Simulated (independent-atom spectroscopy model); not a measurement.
Simulated: specular X-ray reflectivity by Parratt recursion with Névot-Croce roughness and Henke factors; no beam divergence or background; θ is the grazing angle of incidence, not 2θ. Photon energy 10000 eV (λ = 1.2398 Å).

Question: A film of AlN lies on InP (density 4.81 g/cm³, roughness 0.17 nm). What thickness, density and surface roughness give this curve?

(θ (°), log₁₀ R): (0.070, 0.00), (0.090, 0.00), (0.110, 0.00), (0.130, -0.01), (0.150, -0.01), (0.170, -0.01), (0.190, -0.02), (0.210, -0.17), (0.230, -0.17), (0.250, -1.20), (0.270, -1.31), (0.290, -1.13), (0.310, -1.57), (0.330, -2.83), (0.350, -1.97), (0.370, -1.78), (0.390, -2.03), (0.410, -2.83), (0.430, -2.78), (0.450, -2.31), (0.470, -2.32), (0.490, -2.70), (0.510, -3.54), (0.530, -3.01), (0.550, -2.69), (0.570, -2.75), (0.590, -3.19), (0.610, -3.96), (0.630, -3.30), (0.650, -3.02), (0.670, -3.11), (0.690, -3.57), (0.710, -4.34), (0.730, -3.61), (0.750, -3.33), (0.770, -3.41), (0.790, -3.86), (0.810, -4.72), (0.830, -3.92), (0.850, -3.61), (0.870, -3.67), (0.890, -4.10), (0.910, -5.12), (0.930, -4.23), (0.950, -3.87), (0.970, -3.90), (0.990, -4.30), (1.010, -5.49), (1.030, -4.56), (1.050, -4.13), (1.070, -4.12), (1.090, -4.47), (1.110, -5.68), (1.130, -4.90), (1.150, -4.38), (1.170, -4.33), (1.190, -4.62), (1.210, -5.69), (1.230, -5.28), (1.250, -4.63)

Answer: The curve was made with thickness 34.1 nm, density 2.99 g/cm³ and roughness 0.57 nm. In a fit the fringe spacing fixes the thickness, the fringe contrast the density (the film is lighter than the substrate, whose critical angle can dominate), and the decay at high angle the roughness. Three successive clear minima on this grid, from 1.01° to 1.21°, give λ/(2Δsin θ) ≈ 36 nm without a refraction correction.
